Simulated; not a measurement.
Simulated powder pattern, Cu Kα, λ = 1.54184 Å (kinematic, ideal powder, no thermal factors, no anomalous dispersion; the 30 strongest lines at most, above 1 %, up to 2θ = 90°):

```json
[
 {"2θ (°)": "20.97", "I/Imax (%)": "23"},
 {"2θ (°)": "24.27", "I/Imax (%)": "23"},
 {"2θ (°)": "34.58", "I/Imax (%)": "100"},
 {"2θ (°)": "40.80", "I/Imax (%)": "9.9"},
 {"2θ (°)": "42.70", "I/Imax (%)": "6.2"},
 {"2θ (°)": "49.71", "I/Imax (%)": "16"},
 {"2θ (°)": "54.53", "I/Imax (%)": "3.9"},
 {"2θ (°)": "56.07", "I/Imax (%)": "7.2"},
 {"2θ (°)": "61.97", "I/Imax (%)": "30"},
 {"2θ (°)": "66.19", "I/Imax (%)": "2.8"},
 {"2θ (°)": "72.95", "I/Imax (%)": "8.8"},
 {"2θ (°)": "76.88", "I/Imax (%)": "2.8"},
 {"2θ (°)": "78.18", "I/Imax (%)": "2.8"},
 {"2θ (°)": "83.31", "I/Imax (%)": "12"},
 {"2θ (°)": "87.12", "I/Imax (%)": "1.1"},
 {"2θ (°)": "88.39", "I/Imax (%)": "1.6"}
]
```

The pattern belongs to a structure relaxed with PBEsol in a plane-wave PAW code.

The compound is K2S.

Problem. Give the crystal system and the lattice parameters.

Solution. cubic, Fm-3m; a = 7.336 Å.

The cell was relaxed with PBEsol under the symmetry of its start.

Potentials: the later of the program's two PAW sets.
